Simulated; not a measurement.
# Notes on YCo$_{3}$B$_{2}$

```
B Co Y
1.0
     2.49057    4.31380    0.00000
    -2.49057    4.31380    0.00000
     0.00000    0.00000    3.00099
B Co Y
2 3 1
Direct
  0.33330 0.33340 0.00000
  0.66660 0.66670 0.00000
  0.50000 0.50000 0.50000
  0.50000 0.00000 0.50000
  0.00000 0.50000 0.50000
  0.00000 0.00000 0.00000
```

The numbers come from plane-wave PAW DFT: PBE, no spin polarisation, 420 eV, 8×8×11 Γ-centred k points, fermi-dirac occupations (width 0.1 eV). Nothing was relaxed.

**Stress.** The pressure is 2.9 GPa (compression positive), so with the atoms held at these fractions the cell would first expand.
**Contacts.** B–Co at 2.08 Å: least valence density 0.55 e/Å³ and ELF 0.48 there. Y–B at 2.88 Å: least valence density 0.17 e/Å³ and ELF 0.12 there. Y–Co at 2.91 Å: least valence density 0.20 e/Å³ and ELF 0.17 there. These are pseudo-fields; inside the PAW spheres they differ from the all-electron ones.
**Forces.** The forces vanish by the symmetry of the sites.
**Charges.** Bader charges in e: Y +1.55, Co -0.22, B -0.45. In the mean Y gives up most and B takes most.
**Electronic structure.** It is a metal, with about 3.6 states/eV a cell as the mean within 0.25 eV of the Fermi level, mostly Co d (72 %) and B p (12 %).
**Formation energy.** -0.49 eV an atom against the elements' usual phases (free molecules for gases, crystals otherwise, with no correction for O₂ or N₂), so it is bound against them; other compounds may still compete. Relaxing would lower it.

Origin: a database entry at a rescaled volume. Caveats: no spin polarisation, so a magnetic state may lie lower.

Run time: the run behind this (6 atoms in its input) took 62 s of wall time on one thread (processor not recorded). The program was a development build.
